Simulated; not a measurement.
GeSi (wurtzite) under strain

GeSi in the wurtzite structure, relaxed with r2SCAN. It is hexagonal, P6_3mc (No. 186); a = 3.906 Å, c = 6.448 Å in the conventional setting, 21.30 Å³ an atom. Ge is surrounded by 4 Si at 2.40–2.41 Å; Si is surrounded by 4 Ge at 2.40–2.41 Å.

The axes x, y and z are those of this cell:
```xyz
4
Lattice="3.9064 0.0000 0.0000 -1.9532 3.3831 0.0000 0.0000 0.0000 6.4478" Properties=species:S:1:pos:R:3 pbc="T T T"
Ge    0.0000    2.2554    0.0026
Ge    1.9532    1.1277    3.2265
Si    0.0000    2.2554    2.4154
Si    1.9532    1.1277    5.6393
```

Unstrained: With PBE the valence top lies at Γ and the conduction bottom at M, 0.449 eV higher; the smallest vertical gap, at Γ, is 0.456 eV. Least and direct gap differ so little that the kind isn't settled. A second conduction valley, at Γ, lies only 7 meV higher, so their order isn't settled. r2SCAN gives an indirect gap of 0.657 eV, from Γ to M; the least direct gap is 0.771 eV at Γ. The HSE06 gap is indirect, 0.972 eV (Γ to M), below the direct gap of 1.087 eV at Γ. Meshes: PBE 12×12×4, r2SCAN 12×12×4, HSE06 6×6×4. Strains are changes of length per length. After each strain the atoms were relaxed again with r2SCAN within the symmetry that the strain leaves, so tilts or polar shifts that break it weren't tested; points keep the names that they have in the unstrained zone. Spin-unpolarised throughout. Whether this structure exists isn't addressed.

Changes of the least gap in eV (an overlap counts as a negative gap):
```csv
strain,volume change (%),space group,PBE,r2SCAN,HSE06,"energy rise, r2SCAN (meV/atom)"
uniaxial -3.67 % along x,-3.7,Cmc2_1,-0.350,-0.362,-0.364,16.6
"biaxial +3.05 % in x and y, z held",+6.2,P6_3mc,-0.447,-0.381,-0.397,26.4
```

Uniaxial -3.67 % along x, other directions held. HSE06: the gap goes from 0.972 to 0.608 eV (-0.364 eV); with r2SCAN the top three valence levels at Γ, grouped 2+1 from the top over 318 meV, become 1+1+1 over 722 meV. Stress change with r2SCAN, compression positive: xx +7.25, yy +1.78, zz +1.12 GPa.

Biaxial +3.05 % in x and y, z held. HSE06: the gap goes from 0.972 to 0.575 eV (-0.397 eV); it turns from indirect (Γ → M) to direct (Γ); with r2SCAN the top three valence levels at Γ, grouped 2+1 from the top over 318 meV, become 2+1 over 112 meV. Stress change with r2SCAN, compression positive: xx -5.89, yy -5.89, zz -1.24 GPa.

The runs are scalar-relativistic, without spin-orbit coupling.

The meshes of the hybrids are coarse, so their gaps aren't converged to the digits shown.

The splittings at Γ are without spin-orbit coupling, which regroups them where it is of like size or larger.

Wall time of the runs with 4 atoms in the input: PBE single point (3 runs), 4 to 7.5 s each; r2SCAN single point (3 runs), 9.2 to 15 s each; HSE06 single point (3 runs), 79 s to 2.4 min each. They ran on 2 to 4 threads (processor not recorded). The times give a sense of scale, and aren't a controlled comparison. The program was a development build.
